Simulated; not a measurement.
Computed properties of CdTe

CdTe:
```yaml
crystal:
  lattice:
    - [4.58346, 0.00000, 0.00000]
    - [-2.29173, 3.96939, 0.00000]
    - [0.00000, 0.00000, 7.51527]
  atoms:
    - { symbol: Cd, position: [0.33333, 0.66667, 0.00027] }
    - { symbol: Cd, position: [0.66667, 0.33333, 0.50027] }
    - { symbol: Te, position: [0.33333, 0.66667, 0.37473] }
    - { symbol: Te, position: [0.66667, 0.33333, 0.87473] }
```

Space group P6_3mc (No. 186), wurtzite; conventional cell a = 4.583 Å, b = 4.583 Å, c = 7.515 Å, α = 90.00°, β = 90.00°, γ = 120.00°.

Method: the unnamed program at the PBEsol level (PAW). The cell and atoms are relaxed at this level. Other levels are named where they apply.

### Cell and energy

```
Item                                                           Value
-----------------------------------------------------  -------------
Volume per atom                                             34.18 Å³
Density                                                   5.83 g/cm³
Formation energy from the elements (no fitted shifts)  -0.38 eV/atom
```

### Electronic structure

```
Item                                                                             Result
--------------------------------------------  -----------------------------------------
Band gap                                                               0.69 eV (direct)
Valence-band maximum                                                               at Γ
Conduction-band minimum                                                            at Γ
Electron effective mass                       0.056, 0.060, 0.060 mₑ (principal values)
Hole effective mass, band 1 of 2 at the edge              1.2 along x, 1.2 along z (mₑ)
Hole effective mass, band 2 of 2 at the edge            0.061 along x, 1.2 along z (mₑ)
Hole effective mass with spin–orbit coupling    0.071, 0.071, 1.1 mₑ (principal values)
HSE06 gap on the PBEsol cell                                                    1.66 eV
Gap with spin–orbit coupling                                                    0.41 eV
```

### Mechanics

```
Item                                                                                                              Value
-----------------------------------------------------------  ----------------------------------------------------------
Bulk modulus (Birch–Murnaghan fit)                                                                             41.1 GPa
Pressure derivative B′                                                                                              4.8
Elastic constants (relaxed ions, GPa)                        C11 = 60.4, C12 = 34.1, C13 = 27.7, C33 = 70.3, C44 = 11.5
Mechanical stability                                                             stable (all eigenvalues of C positive)
Hill bulk and shear moduli                                                                            41.1 and 13.7 GPa
Young's modulus                                                                                                37.0 GPa
Poisson's ratio                                                                                                    0.35
Debye temperature from the elastic constants                                                                      158 K
Piezoelectric stress constants (proper, relaxed ions, C/m²)            e15 = e24 = -0.03, e31 = e32 = -0.07, e33 = 0.05
```

The first step of the workflow began from a Materials Project structure, measured or hypothetical; the Crystallography Open Database copy checked does not list it. It is not the phase usual at ambient conditions (space group No. 216). Symmetry was held in the PBEsol relaxation; its stability against distortions is not shown here. Signs of piezoelectric constants follow the polarity of the cell as given. The references are the lowest solids computed at this level, not always the standard phases. Scalar-relativistic: spin–orbit coupling is off unless named, which matters more the heavier the elements.

Potentials: the earlier of the program's two PAW sets. The files were generated under PBE; for other functionals the program regenerates the frozen cores, and for LDA and PBEsol the local potential too.
